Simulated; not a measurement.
A generated cell, not matched to a known phase here, of Ti6O: P4/mmm (No. 123), tP7; a = 6.668 Å, b = 6.668 Å, c = 2.893 Å, α = 90.00°, β = 90.00°, γ = 90.00°; O 1b (0.000, 0.000, 0.500); Ti 4k (0.212, 0.212, 0.500); Ti 2f (0.000, 0.500, 0.000). Level of theory: r2SCAN (plane waves to 500 eV, PAW, scalar-relativistic). Element references, the lowest calculated here: Ti (P6/mmm, not the ambient form), O (C2/m, ferromagnetic, forced by one molecule a cell; α-O2 is antiferromagnetic); gases are represented by their molecular solids.

Q: Give the formation energy of this P4/mmm form of Ti6O from the elements at the level r2SCAN.

A: -0.18 eV/atom.

A lower structure of this composition may exist.

Static energies, no anion corrections, no zero-point energy. Values are rounded to 0.01 eV/atom. Not shown to be the ambient phase of their composition (a lower form may be missing, and a cell relaxed within its start's symmetry can be a saddle point): Ti6O (P4/mmm). The compounds carry no spin polarisation. No Hubbard U is applied.
